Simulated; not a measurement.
TeO2:
Space group P2₁2₁2₁ (No. 19); a = 4.434 Å, b = 4.884 Å, c = 8.782 Å, α = 90.00°, β = 90.00°, γ = 90.00°

```tsv
atom	site	symmetry	x	y	z
Te	4a	1	0.3814	0.0324	0.6025
O	4a	1	0.2739	0.3568	0.4601
O	4a	1	0.1707	0.7532	0.2751
```

Relaxed at zero pressure with DFT-r²SCAN with PAW potentials.

The volume is raised by 9 % and shape and atoms relax at that volume. What pressure results, and how do the axes share the change?

-1.7 GPa; a 2.8 %, b 2.1 %, c 3.9 %; the energy rises by 9 meV/atom.

The gap sampled on the k-mesh is 3.52 eV before. And after?

3.53 eV.

Give the new structure.


Space group P2₁2₁2₁ (No. 19); a = 4.558 Å, b = 4.984 Å, c = 9.124 Å, α = β = γ = 90.00°

| atom | site | symmetry | x | y | z |
|---|---|---|---|---|---|
| Te | 4a | 1 | 0.3950 | 0.0497 | 0.6062 |
| O | 4a | 1 | 0.2757 | 0.3505 | 0.4575 |
| O | 4a | 1 | 0.1602 | 0.7210 | 0.2643 |

The phase is kept; no other phase was compared at this pressure.

Space group P2_12_12_1. The first step of the workflow began from a Materials Project structure, measured or hypothetical; the Crystallography Open Database files this formula in space group No. 19, but the cells were not matched. Its standing as an ambient phase is unchecked. The r²SCAN relaxation kept the symmetry of its start; whether a distortion lowers the energy is not shown. Spin–orbit coupling is left out wherever it is not named.

Potentials: the earlier of the program's two PAW sets. The files were generated under PBE; for other functionals the program regenerates the frozen cores, and for LDA and PBEsol the local potential too.
